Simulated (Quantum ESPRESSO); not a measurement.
KAl(MoO4)2, space group P-3m1 (No. 164):

```xyz
12
Lattice="5.6379 0.0000 0.0000 -2.8190 4.8826 0.0000 0.0000 0.0000 7.3183" Properties=species:S:1:pos:R:3 pbc="T T T"
K      0.0000     0.0000     3.6592
Al     0.0000     0.0000     0.0000
Mo     2.8190     1.6275     1.6810
Mo     0.0000     3.2550     5.6373
O     -1.4906     4.1157     6.1890
O      4.3096     0.7669     1.1294
O      0.0000     1.5338     6.1890
O      2.8190     3.3488     1.1294
O      1.4906     4.1157     6.1890
O      1.3283     0.7669     1.1294
O      2.8190     1.6275     3.4319
O      0.0000     3.2550     3.8865
```
The cell comes from the Materials Project (a computed structure). It is KAl(MoO4)2 in P-3m1; whether this form has been observed was not checked. Stability against distortions was not tested. Forces on the atoms reach 0.96 eV/Å at this level. The run has no spin polarisation.

| site | Wyckoff letter | site symmetry |
|---|---|---|
| K | b | -3m |
| Al | a | -3m |
| Mo | d | 3m |
| O1 | i | m |
| O2 | d | 3m |

Cores are frozen. Against all-electron runs on small test molecules, this scheme's |Vzz| missed by +10 % on K, +6 % on Mo, −2 to +6 % on O.

**Question.** Where does symmetry force the field gradient to vanish or to be axial, and what does a PBE PAW density (pw.x of a modified build of Quantum ESPRESSO, JTH datasets) with the all-electron reconstruction of Petrilli and co-workers give?

**Answer.** 
| site | by symmetry | Vzz (a.u.) | η_Q |
|---|---|---|---|
| K | axial, η = 0 (an axis of order 3 or more) | -0.189 | 0.00 |
| Al | axial, η = 0 (an axis of order 3 or more) | under 0.02 | – |
| Mo | axial, η = 0 (an axis of order 3 or more) | 0.360 | 0.00 |
| O1 | η is free | 0.423 | 0.35 |
| O2 | axial, η = 0 (an axis of order 3 or more) | 0.122 | 0.00 |
